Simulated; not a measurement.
LiCl:
```xyz
2
Lattice="0.0000 2.5324 2.5324 2.5324 0.0000 2.5324 2.5324 2.5324 0.0000" Properties=species:S:1:pos:R:3 pbc="T T T"
Li     0.0000     0.0000     0.0000
Cl     2.5324     2.5324     2.5324
```

Cartesian axes are those of the cell as given.

**Question.** Give the high-frequency dielectric tensor and the Born effective charge tensors of the independent atoms from DFPT, DFT-PBEsol with PAW potentials.

**Answer.** 
ε∞:
```
3.07  0.00  0.00
0.00  3.07  0.00
0.00  0.00  3.07
```
Z* of atom 1 (Li), rows: field, columns: displacement, in e:
```
1.17  0.00  0.00
0.00  1.17  0.00
0.00  0.00  1.17
```
Z* of atom 2 (Cl), rows: field, columns: displacement, in e:
```
-1.17   0.00   0.00
 0.00  -1.17   0.00
 0.00   0.00  -1.17
```

Space group Fm-3m (rock salt). The PBEsol relaxation kept the symmetry of its start.

Potentials: the earlier of the program's two PAW sets. The files were generated under PBE; for other functionals the program regenerates the frozen cores, and for LDA and PBEsol the local potential too.
